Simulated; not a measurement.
Question: AlN (rock salt, Fm-3m) is relaxed with PBE in a plane-wave PAW code. What lattice parameters of the conventional cell result?

Answer: a = 4.071 Å.

Question: Is it a metal or does it have a gap at this level?

Answer: A gap of 4.44 eV, indirect.

This is a known high-pressure phase of the composition, computed here at zero pressure and temperature. The cell was relaxed with PBE under the symmetry of its start; phonons on a q-mesh show no instability.

Potentials: the later of the program's two PAW sets.
